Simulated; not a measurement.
CuPt-type ThSb

The computed numbers are results of LDA, scalar-relativistic (no spin polarisation) in a plane-wave PAW code at 420 eV, Γ-centred 8×8×8 mesh, 0.05 eV Gaussian smearing; PAW files: the program's generated set soft_2.

Space group R-3m:H (No. 166). a = 4.419 Å, b = 4.419 Å, c = 10.881 Å, α = 90.00°, β = 90.00°, γ = 120.00°
```
atom  site  symmetry       x       y       z
  Th    3b       -3m  0.6667  0.3333  0.8333
  Sb    3a       -3m  0.0000  0.0000  0.0000
```

This is a trial structure: such lanthanide and actinide compounds mostly take the rock-salt structure.

**Question.** Which orbitals carry the states at the Fermi level, and how many states are there?

**Answer.** Within 0.1 eV of it: Th 6d 53 %, Th 5f 37 %, Sb 5p 8 % (shares among the projected shells). The density of states at the Fermi level is about 1.5 states/eV per cell, averaged over 0.3 eV.

Density of states (tetrahedra, averaged over 0.4 eV; states/eV per cell of 2 atoms; energy in eV from the Fermi level):

| E (eV) | DOS |
| --- | --- |
| -4.85 | 0.21 |
| -4.45 | 0.76 |
| -4.05 | 1.34 |
| -3.65 | 1.31 |
| -3.25 | 0.74 |
| -2.85 | 2.84 |
| -2.45 | 4.77 |
| -2.05 | 2.11 |
| -1.65 | 0.85 |
| -1.25 | 0.24 |
| -0.85 | 0.53 |
| -0.45 | 0.91 |
| -0.05 | 1.48 |
| 0.35 | 1.99 |
| 0.75 | 2.42 |
| 1.15 | 6.67 |

With 27 valence electrons in the calculation's cell and no magnetic order, the bands, two electrons each, can't all be full or empty: band theory demands a metal. (Only strong correlation, outside this picture, could make a Mott insulator of it.) A formal count (Th⁴⁺, Sb³⁻) leaves 1 electron a formula unit beyond the anions' closed shells. It goes into the bands above the anion p states, which fits the metal found.

These numbers lack spin–orbit coupling. Spin polarisation wasn't tried.

Cost: the LDA single point behind this (2 atoms in its input) needed 6.8 s on 4 threads (processor not recorded). The program was a development build.
